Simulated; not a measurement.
ZnO:
```yaml
crystal:
  lattice:
    - [0.00000, 2.13376, 2.13376]
    - [2.13376, 0.00000, 2.13376]
    - [2.13376, 2.13376, 0.00000]
  atoms:
    - { symbol: O, position: [0.00000, 0.00000, 0.00000] }
    - { symbol: Zn, position: [0.50000, 0.50000, 0.50000] }
```

Relaxed with r²SCAN. Special points in fractions of this cell's reciprocal vectors: Γ (0.000, 0.000, 0.000); X (0.500, 0.000, 0.500); U (0.625, 0.250, 0.625); K (0.375, 0.375, 0.750); L (0.500, 0.500, 0.500); W (0.500, 0.250, 0.750).

List the band energies nearest the valence-band maximum at these points for DFT-r²SCAN with PAW potentials.

In eV from the valence-band maximum; about four levels below and three above (degenerate sets whole), none deeper than 8.9 eV; … stands for higher levels left out; points with the same levels are listed once.

```csv
k,below,above
Γ,-4.75 -4.75 -1.44 -1.44 -1.44,…
X,-4.43 -4.43 -4.12 -2.89 -2.89,…
U,-4.49 -3.76 -3.14 -1.49,…
L,-4.54 -4.54 -3.67 0.00 0.00,…
W,-4.23 -3.50 -3.50 -2.10,…
```

Space group Fm-3m (rock salt). This is a known high-pressure phase of the composition, computed here at zero pressure and temperature. The cell was relaxed with r²SCAN under the symmetry of its start; of distortions, only those at the zone centre were tested. The volume moved by 16 % from the start of the relaxation.

Potentials: the later of the program's two PAW sets.
